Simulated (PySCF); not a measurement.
A molecule has these computed properties:

```
Quantity                                                                                               Result
-------------------------------------------------------------------------------------------------  ----------
orbital gap (PBE/def2-TZVPD, PySCF; gas phase, geometry B3LYP-D3(BJ)/def2-TZVP)                       5.79 eV
mean static polarisability (PBE/def2-TZVPD, PySCF; gas phase, geometry B3LYP-D3(BJ)/def2-TZVP)     29.4 bohr³
mean static polarisability (r2SCAN/def2-TZVPD, PySCF; gas phase, geometry B3LYP-D3(BJ)/def2-TZVP)  28.1 bohr³
orbital gap (r2SCAN/def2-TZVPD, PySCF; gas phase, geometry B3LYP-D3(BJ)/def2-TZVP)                    6.61 eV
highest occupied level (M06-2X/def2-TZVPD, PySCF; gas phase, geometry B3LYP-D3(BJ)/def2-TZVP)       -20.26 eV
orbital gap (M06-2X/def2-TZVPD, PySCF; gas phase, geometry B3LYP-D3(BJ)/def2-TZVP)                   11.12 eV
highest occupied level (PBE/def2-TZVPD, PySCF; gas phase, geometry B3LYP-D3(BJ)/def2-TZVP)          -16.24 eV
mean static polarisability (M06-2X/def2-TZVPD, PySCF; gas phase, geometry B3LYP-D3(BJ)/def2-TZVP)  26.4 bohr³
highest occupied level (r2SCAN/def2-TZVPD, PySCF; gas phase, geometry B3LYP-D3(BJ)/def2-TZVP)       -16.67 eV
```

Problem. To which candidate do these values belong?
A. Cl3Zr+ (SMILES [Cl][Zr+]([Cl])[Cl])
B. F4Zr (SMILES [F][Zr]([F])([F])[F])
C. H3FZr (SMILES [F][ZrH3])
D. F3Zr+ (SMILES [F][Zr+]([F])[F])

Solution. D, F3Zr+ (SMILES [F][Zr+]([F])[F]). The others differ: H3FZr (SMILES [F][ZrH3]) has highest occupied level -7.24 eV (PBE/def2-TZVPD, PySCF; gas phase, geometry PBE0-D3(BJ)/def2-TZVP) and highest occupied level -7.58 eV (r2SCAN/def2-TZVPD, PySCF; gas phase, geometry PBE0-D3(BJ)/def2-TZVP); Cl3Zr+ (SMILES [Cl][Zr+]([Cl])[Cl]) has mean static polarisability 76.8 bohr³ (PBE/def2-TZVPD, PySCF; gas phase, geometry B3LYP-D3(BJ)/def2-SVP) and orbital gap 3.41 eV (PBE/def2-TZVPD, PySCF; gas phase, geometry B3LYP-D3(BJ)/def2-SVP); F4Zr (SMILES [F][Zr]([F])([F])[F]) has highest occupied level -10.18 eV (PBE/def2-TZVPD, PySCF; gas phase, geometry B3LYP-D3(BJ)/def2-SVP) and highest occupied level -10.65 eV (r2SCAN/def2-TZVPD, PySCF; gas phase, geometry B3LYP-D3(BJ)/def2-SVP).
